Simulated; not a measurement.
KNbO3:
```
KNbO3
1.0
    2.86843     1.65609     2.35474
   -2.86843     1.65609     2.35474
    0.00000    -3.31218     2.35474
K Nb O
1 1 3
Direct
  0.98756   0.98756   0.98756
  0.50090   0.50090   0.50090
  0.96460   0.47021   0.47021
  0.47021   0.96460   0.47021
  0.47021   0.47021   0.96460
```

x, y and z are the axes in which the lattice vectors are written.

Q: Give the high-frequency dielectric tensor and the Born effective charge tensors of the independent atoms from DFPT, PBE (plane waves, PAW).

A: 
ε∞:
```
5.29  0.00  0.00
0.00  5.29  0.00
0.00  0.00  4.73
```
Z* of atom 1 (K), rows: field, columns: displacement, in e:
```
1.18  0.00  0.00
0.00  1.18  0.00
0.00  0.00  1.15
```
Z* of atom 2 (Nb), rows: field, columns: displacement, in e:
```
7.87  0.00  0.00
0.00  7.87  0.00
0.00  0.00  6.47
```
Z* of atom 3 (O), rows: field, columns: displacement, in e:
```
-3.83  -1.40  -1.74
-1.40  -2.21  -1.01
-1.53  -0.89  -2.54
```

Static charges for comparison (Bader): K1 +0.83, Nb2 +2.70, O3 -1.18 e. Born charges measure polarisation by displacement and can exceed these by far.

Space group R3m. This is a known low-temperature phase of the composition, computed here at zero pressure and temperature. The PBE relaxation kept the symmetry of its start; of distortions, only those at the zone centre were tested. The run is not spin-polarised. Scalar-relativistic: spin–orbit coupling is off unless named, which matters more the heavier the elements.

Potentials: the later of the program's two PAW sets.
